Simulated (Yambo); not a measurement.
Material: a free-standing WS₂ monolayer (symmetry P-6m2, slab cell 16.1 Å high); a = 3.1592 Å, b = 3.1592 Å, c = 16.1000 Å, α = 90.00°, β = 90.00°, γ = 120.00° (3 atoms in the cell). The layer was cut from Materials Project entry mp-224 and relaxed with PBE+D3(BJ) in a cell 16.1 Å high, with the Coulomb interaction truncated along z.

With PBE (pw.x of Quantum ESPRESSO, ONCV potentials, without SOC), the gap between the mesh's edge points (K → K) is 1.922 eV.

**Question.** By how much does one-shot G0W0 (Yambo; 6×6×1 Γ-centred k mesh, bands 2 to 95 and a 6 Ry block in the screening, 95 bands in G with the Bruneval-Gonze terminator, plasmon pole fitted at 27.2 eV, slab-truncated Coulomb interaction, stochastic integration of W near q = 0) open this gap, and what gap results?

**Answer.** The correction is 0.908 eV, giving 2.830 eV, 1.5 times the PBE value.  Convergence of the G0W0 settings was not tested. Spin-orbit coupling is left out, which matters for elements this heavy: edges can move by tenths of an eV.
